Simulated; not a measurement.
The relaxed structure here is a generated cell of Ir: the first start was made by placing the elements on the sites of a structure type, and the end was not matched to a known phase here, so it may be hypothetical. Known forms of Ir include space group No. 225.

The end point of a relaxation of Ir. These are PBE (plane waves to 420 eV, PAW, scalar-relativistic) values and carry that method's errors.

```xyz
8
Lattice="4.9440 0.0000 0.0000 0.0000 4.9440 0.0000 0.0000 0.0000 4.9440" Properties=species:S:1:pos:R:3 pbc="T T T"
Ir     0.7563     0.7563     0.7563
Ir     3.2283     1.7157     4.1877
Ir     4.1877     3.2283     1.7157
Ir     1.7157     4.1877     3.2283
Ir     4.1877     4.1877     4.1877
Ir     1.7157     3.2283     0.7563
Ir     0.7563     1.7157     3.2283
Ir     3.2283     0.7563     1.7157
```

Find the space group and the Wyckoff positions (tolerance 0.01 Å).

Space group Pa-3 (No. 205); a = 4.944 Å, b = 4.944 Å, c = 4.944 Å, α = 90.00°, β = 90.00°, γ = 90.00°

```json
[
 {"atom": "Ir", "site": "8c", "symmetry": ".3.", "x": "0.1530", "y": "0.1530", "z": "0.1530"}
]
```

Give the shortest distances between elements (the closest pairs, up to four, under 3.6 Å).

Ir–Ir 2.62 Å.

```yaml
volume_per_atom: 15.11 Å³
band_gap: no gap (metallic)
Density of states at the Fermi level: about 1.1 states/eV/atom (0.05 eV Fermi–Dirac broadening, 10×10×10 k-mesh)
```

No spin polarisation in the result.

The run could not lower the symmetry of its start; a shaken copy of this end point relaxes with PBE to P2₁/c (No. 14), 0.19 eV/atom lower.
